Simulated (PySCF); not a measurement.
A molecule has these computed properties:

* **mean static polarisability (M06-2X/def2-TZVPD, PySCF; gas phase, geometry B3LYP-D3(BJ)/def2-TZVP)**: 54.7 bohr³
* **highest occupied level (ωB97X/def2-TZVPD, PySCF; gas phase, geometry B3LYP-D3(BJ)/def2-TZVP)**: -9.27 eV
* **mean static polarisability (ωB97X/def2-TZVPD, PySCF; gas phase, geometry B3LYP-D3(BJ)/def2-TZVP)**: 55.3 bohr³
* **orbital gap (M06-2X/def2-TZVPD, PySCF; gas phase, geometry B3LYP-D3(BJ)/def2-TZVP)**: 5.78 eV
* **dipole moment (M06-2X/def2-TZVPD, PySCF; gas phase, geometry B3LYP-D3(BJ)/def2-TZVP)**: 1.37 D
* **highest occupied level (M06-2X/def2-TZVPD, PySCF; gas phase, geometry B3LYP-D3(BJ)/def2-TZVP)**: -8.04 eV
* **orbital gap (ωB97X/def2-TZVPD, PySCF; gas phase, geometry B3LYP-D3(BJ)/def2-TZVP)**: 8.22 eV
* **dipole moment (ωB97X/def2-TZVPD, PySCF; gas phase, geometry B3LYP-D3(BJ)/def2-TZVP)**: 1.24 D

Q: To which candidate do these values belong?
A) Br2Sb+ (SMILES [Br][Sb+][Br])
B) BrSn (SMILES [Br][Sn], multiplicity 2)
C) CH3Si (SMILES C=[SiH], multiplicity 2)
D) HBrSi (SMILES [SiH]Br)

A: D, HBrSi (SMILES [SiH]Br). The others differ: CH3Si (SMILES C=[SiH], multiplicity 2) has dipole moment 0.90 D (M06-2X/def2-TZVPD, PySCF; gas phase, geometry PBE0-D3(BJ)/def2-TZVP) and mean static polarisability 48.0 bohr³ (M06-2X/def2-TZVPD, PySCF; gas phase, geometry PBE0-D3(BJ)/def2-TZVP); Br2Sb+ (SMILES [Br][Sb+][Br]) has highest occupied level -15.06 eV (M06-2X/def2-TZVPD, PySCF; gas phase, geometry r2SCAN-D4/def2-SVP) and mean static polarisability 75.9 bohr³ (M06-2X/def2-TZVPD, PySCF; gas phase, geometry r2SCAN-D4/def2-SVP); BrSn (SMILES [Br][Sn], multiplicity 2) has dipole moment 2.84 D (M06-2X/def2-TZVPD, PySCF; gas phase, geometry PBE0-D3(BJ)/def2-TZVP) and mean static polarisability 70.0 bohr³ (M06-2X/def2-TZVPD, PySCF; gas phase, geometry PBE0-D3(BJ)/def2-TZVP).
